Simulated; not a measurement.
Starting cell, ZrS2 (CdI2 type):

```xyz
3
Lattice="3.6348 0.0000 0.0000 -1.8174 3.1478 0.0000 0.0000 0.0000 5.7197" Properties=species:S:1:pos:R:3 pbc="T T T"
Zr     0.0000     0.0000     0.0000
S      0.0000     2.0986     1.4604
S      1.8174     1.0493     4.2592
```

In this cell atom 3 (S, nearest neighbour Zr at 2.557 Å; its periodic images, 3.6 Å or more away, move with it) is moved by u·(0.707, 0.707, 0.000) + v·(0.000, 0.000, 1.000); the rest is frozen.

These are PBE-D3(BJ) (plane waves to 420 eV, PAW, scalar-relativistic) values and carry that method's errors. k mesh 8×8×5 (Γ-centred), Fermi-Dirac smearing 0.05 eV. The energy includes the smearing's −TS. Points where atoms come too close for the PAW data are left out (x in tables, blank in figures). As the smearing reaches across the gap at some points, energies and forces of such displacements shift with the k mesh and the smearing. ZrS2 is run without spin polarisation. ZrS2 was relaxed with its symmetry unable to fall. The last digit holds for this mesh only.

Changes of ΔE (eV/cell) from the point u = 0.000 Å, v = 0.000 Å when one coordinate moves alone (two changes are said to add if the coupling is within 5 % of the smaller one, nearly so within 20 %):

| point | change |
|---|---|
| u = 0.000 Å, v = -0.640 Å | 1.6054 |
| u = 0.000 Å, v = -0.427 Å | 0.7824 |
| u = 0.000 Å, v = -0.213 Å | 0.2101 |
| u = -0.427 Å, v = 0.000 Å | 0.5411 |
| u = -0.213 Å, v = 0.000 Å | 0.1170 |
| u = 0.213 Å, v = 0.000 Å | 0.0920 |
| u = 0.427 Å, v = 0.000 Å | 0.3353 |
| u = 0.640 Å, v = 0.000 Å | 0.6883 |
| u = 0.000 Å, v = 0.213 Å | 0.2283 |
| u = 0.000 Å, v = 0.427 Å | 0.9284 |
| u = 0.000 Å, v = 0.640 Å | 2.0710 |

Q: What is the change at u = -0.427 Å, v = -0.427 Å, where both move, and how far is it from the sum?

A: The sum of the single changes is 0.5411 + (0.7824) = 1.3235; the calculation gives 0.8315, so the coupling contributes -0.4920 (over 20 % of the smaller single change, not additive).

Q: Do the two effects add at u = 0.427 Å, v = 0.213 Å? Give the computed change.

A: The sum of the single changes is 0.3353 + (0.2283) = 0.5636; the calculation gives 0.8693, so the coupling contributes 0.3057 (over 20 % of the smaller single change, not additive).

Q: Do the two effects add at u = -0.427 Å, v = -0.640 Å? Give the computed change.

A: The sum of the single changes is 0.5411 + (1.6054) = 2.1465; the calculation gives 1.5745, so the coupling contributes -0.5720 (over 20 % of the smaller single change, not additive).

(A displaced cell: forces are minus the slopes of the energy, force constants its curvatures, and phonons follow from these.)
